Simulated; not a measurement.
In LDA in a plane-wave PAW code, TiSeS in the trigonal phase (P3m1; Ti on 1b, Se on 1c, S on 1a) relaxes to a = 3.373 Å, c = 5.671 Å. Ti has 6 nearest neighbours from 2.37 Å (octahedral); Se has 3 nearest neighbours from 2.52 Å (trigonal pyramidal); S has 3 nearest neighbours from 2.37 Å (trigonal pyramidal). Its formation energy from the elements is -1.28 eV/atom, with no fitted shifts.

Electronic character: metallic (no gap).

An equation-of-state fit gives a bulk modulus of 38.8 GPa. The phonon dispersion is stable (no imaginary branch). The highest mode at Γ lies at 362 cm⁻¹.

The workflow started from a Materials Project entry (that database holds measured and hypothetical structures alike); the Crystallography Open Database copy checked does not list it. Its standing as an ambient phase is unchecked. The LDA relaxation kept the symmetry of its start. The run is not spin-polarised. A crystal of weakly bound layers computed without a dispersion correction: the cell and the soft elastic constants depend strongly on that. As this level gives no gap, phonon frequencies hold no LO–TO term and depend on the k-mesh and smearing (Fermi–Dirac, 0.1 eV here). The references are the lowest solids computed at this level, not always the standard phases. Scalar-relativistic: spin–orbit coupling is off unless named, which matters more the heavier the elements.

Potentials: the later of the program's two PAW sets.
